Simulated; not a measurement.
HfBrN:
```cif
data_Br2Hf2N2
_chemical_formula_sum 'Hf2 Br2 N2'
_space_group_name_H-M_alt 'P 1'
_space_group_IT_number 1
_cell_length_a 3.56857
_cell_length_b 4.10978
_cell_length_c 8.98389
_cell_angle_alpha 90.000
_cell_angle_beta 90.000
_cell_angle_gamma 90.000
loop_
_space_group_symop_operation_xyz
  'x, y, z'
loop_
_atom_site_label
_atom_site_type_symbol
_atom_site_fract_x
_atom_site_fract_y
_atom_site_fract_z
_atom_site_occupancy
Hf1 Hf 0.50000 0.00000 0.09594 1
Hf2 Hf 0.00000 0.50000 0.90406 1
Br1 Br 0.50000 0.50000 0.67282 1
Br2 Br 0.00000 0.00000 0.32718 1
N1 N 0.50000 0.50000 0.03362 1
N2 N 0.00000 0.00000 0.96638 1
```

This is the r²SCAN-relaxed structure.

Problem. All from r²SCAN (plane waves, PAW), unless another level is named. Estimate the band gap.

Solution. 2.52 eV (direct).

Problem. And the formation energy from the elements (no fitted shifts)?

Solution. -1.90 eV/atom.

Problem. Next, the valence-band maximum?

Solution. at Γ.

Space group Pmmn. The workflow started from a Materials Project entry (that database holds measured and hypothetical structures alike); the Crystallography Open Database files this formula in space group No. 59, but the cells were not matched. Whether it is the stable phase at ambient conditions was not checked. The r²SCAN relaxation kept the symmetry of its start; whether a distortion lowers the energy is not shown. No spin polarisation was allowed. A crystal of weakly bound layers computed without a dispersion correction: the cell and the soft elastic constants depend strongly on that. The references are the lowest solids computed at this level, not always the standard phases (solids in place of the gases). Spin–orbit coupling is left out wherever it is not named.

Potentials: the later of the program's two PAW sets.
